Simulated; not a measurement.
**Relaxation of TiAl2V**

Theory: DFT PBE, scalar-relativistic, plane waves, PAW. Settings: 420 eV cutoff, 8×8×8 k-mesh, Gaussian smearing of 0.10 eV, collinear spin.

What was changed: 2 of 6 Al sites taken by V, cell and atoms relaxed.

With moments and this functional the run may sit in a state above the lowest one. The starting moments were lost, and the run ended without a moment.

Command:

```bash
dft run input.yaml --threads 1 --pin off --max-ram 2560MiB --backend cpu --events-out ev --progress --plain --runs-dir out
```

Input:

```yaml
crystal:
  lattice:
    - [-3.9487172893, 3.9487172893, 0.0]
    - [0.0, 3.9487172893, -3.9487172893]
    - [-3.9487172893, 0.0, -3.9487172893]
  atoms:
    - { symbol: Ti, position: [0.0, 0.0, 0.0] }
    - { symbol: Ti, position: [0.5, 0.5, 0.5] }
    - { symbol: Al, position: [0.5, 0.0, 0.0] }
    - { symbol: Al, position: [0.0, 0.5, 0.5] }
    - { symbol: Al, position: [0.5, 0.5, 0.0] }
    - { symbol: V, position: [0.0, 0.0, 0.5], spin: 2.0 }
    - { symbol: V, position: [0.5, 0.0, 0.5], spin: 2.0 }
    - { symbol: Al, position: [1.0, 0.5, 0.0] }
basis:
  ecutwfc: 420
kpoints:
  mp_grid: { grid: [8, 8, 8] }
hamiltonian:
  xc: pbe
scf:
  occupations: { method: gaussian, width: 0.1 }
output:
  forces: true
  stress: true
  eigenvalues: true
  populations: true
magnetization:
  spin_polarized: true
relax:
  adjacent_minimum: "off"
  f_tol: 0.015
  max_steps: 60
  cell: { stress_tol: 0.15 }
```

F is the free energy. Steps run on the plane waves of an earlier cell, but the last one, and at times one on the way, on a freshly chosen basis, so a repeated geometry can differ a little in energy.

Steps:

| step | F − F(1) (eV) | largest force component (eV/Å) | V (Å³/atom) | P (GPa) |
| --- | --- | --- | --- | --- |
| 1 | 0.0000 | 0.000 | 15.392 | -0.21 |
| 2 | -0.0065 | 0.000 | 15.353 | 0.06 |
| 3 | -0.0079 | 0.000 | 15.355 | 0.04 |
| 4 | -0.0093 | 0.000 | 15.356 | 0.01 |
| 5 | -0.0101 | 0.000 | 15.349 | 0.03 |
| 6 | -0.0101 | 0.000 | 15.349 | 0.03 |

Relaxed structure:

```yaml
crystal:
  lattice:
    - [-3.96159, 3.96159, 0.00000]
    - [0.02396, 3.98555, -3.86535]
    - [-3.98555, -0.02396, -3.86535]
  atoms:
    - { symbol: Ti, position: [0.00000, 0.00000, 0.00000] }
    - { symbol: Ti, position: [0.50000, 0.50000, 0.50000] }
    - { symbol: Al, position: [0.50000, 0.00000, 0.00000] }
    - { symbol: Al, position: [0.00000, 0.50000, 0.50000] }
    - { symbol: Al, position: [0.50000, 0.50000, 0.00000] }
    - { symbol: V, position: [0.00000, 0.00000, 0.50000] }
    - { symbol: V, position: [0.50000, 0.00000, 0.50000] }
    - { symbol: Al, position: [0.00000, 0.50000, 0.00000] }
```

It takes space group Imma (No. 74, orthorhombic). Conventional cell: a = 5.603 Å, b = 7.731 Å, c = 5.670 Å, α = 90.00°, β = 90.00°, γ = 90.00°. Around Ti (site symmetry 2/m) lie 4 V at 2.78 Å and 8 Al at 2.78 to 2.84 Å. Al (site symmetry 2/m) is surrounded by 4 Al at 2.78 Å and 4 V at 2.78 Å and 4 Ti at 2.80 to 2.84 Å. Al (site symmetry 2/m) has 6 Al at 2.78 to 2.80 Å and 4 Ti at 2.78 Å and 2 V at 2.84 Å as nearest neighbours. V (site symmetry 2/m) is surrounded by 4 Ti at 2.78 Å and 6 Al at 2.78 to 2.84 Å and 2 V at 2.80 Å.

The run converged. The run took 12 min on 1 thread of Arm Neoverse V2, with other jobs on the host, peak memory 0.99 GiB.